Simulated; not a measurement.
Data sheet: CuI (DFT)

CuI:
```
CELL_PARAMETERS angstrom
      4.18701     0.00000     0.00000
     -2.09351     3.62606     0.00000
      0.00000     0.00000     6.89761
ATOMIC_POSITIONS crystal
  Cu 0.66667 0.33333 0.87373
  Cu 0.33333 0.66667 0.37373
  I  0.66667 0.33333 0.50127
  I  0.33333 0.66667 0.00127
```

Space group P6_3mc (No. 186), wurtzite; conventional cell a = b = 4.1870 Å, c = 6.8976 Å, α = β = 90.00°, γ = 120.00°.

Method: DFT-PBEsol with PAW potentials. Structure relaxed to zero pressure with the same functional. Other levels are named where they apply.

Cell and energy:

```json
{
 "volume_per_atom": "26.18 Å³",
 "density": "6.04 g/cm³",
 "Formation energy from the elements (no fitted shifts)": "-0.11 eV/atom"
}
```

Electronic structure:

```json
{
  "band_gap": "1.22 eV (direct)",
  "valence_band_maximum": "at Γ",
  "conduction_band_minimum": "at Γ",
  "electron_effective_mass": "0.13, 0.15, 0.15 mₑ (principal values)",
  "Electron effective mass with spin–orbit coupling": "0.13, 0.14, 0.14 mₑ (principal values)",
  "Hole effective mass, band 1 of 2 at the edge": "1.5 along x, 1.3 along z (mₑ)",
  "Hole effective mass, band 2 of 2 at the edge": "0.18 along x, 1.3 along z (mₑ)",
  "Hole effective mass with spin–orbit coupling": "0.25, 0.25, 1.2 mₑ (principal values)",
  "HSE06 gap on the PBEsol cell": "2.81 eV",
  "Gap with spin–orbit coupling": "1.05 eV"
}
```

Mechanics:

```json
{
  "Bulk modulus (Birch–Murnaghan fit)": "49.0 GPa",
  "Pressure derivative B′": "5.2",
  "Elastic constants (relaxed ions, GPa)": "C11 = 71.9, C12 = 40.0, C13 = 32.5, C33 = 88.1, C44 = 13.8",
  "mechanical_stability": "stable (all eigenvalues of C positive)",
  "hill_bulk_and_shear_moduli": "49.0 and 16.7 GPa",
  "Young's modulus": "45.1 GPa",
  "Poisson's ratio": "0.35",
  "debye_temperature_from_the_elastic_constants": "188 K",
  "Piezoelectric stress constants (proper, relaxed ions, C/m²)": "e31 = e32 = 0.06, e33 = -0.05"
}
```

Dielectric response:

```json
{
  "Electronic dielectric constant ε∞ (DFPT)": "6.50 (xx = yy), 6.64 (zz)",
  "Static dielectric constant ε0 (ions relaxed, cell fixed)": "7.38 (xx = yy), 7.62 (zz)",
  "Born charges (a third of the trace)": "Cu +0.94, I -0.94 e"
}
```

Phonons:

```json
{
 "Highest zone-centre frequency (without LO–TO term)": "154 cm⁻¹",
 "zone_centre_stability": "no imaginary mode at Γ"
}
```

The first step of the workflow began from a Materials Project structure, measured or hypothetical; the Crystallography Open Database files this formula in space group No. 186, but the cells were not matched. It is not the phase usual at ambient conditions (space group No. 216). The PBEsol relaxation kept the symmetry of its start. No spin polarisation was allowed. Signs of piezoelectric constants follow the polarity of the cell as given. The references are the lowest solids computed at this level, not always the standard phases. Scalar-relativistic: spin–orbit coupling is off unless named, which matters more the heavier the elements.

Potentials: the later of the program's two PAW sets.
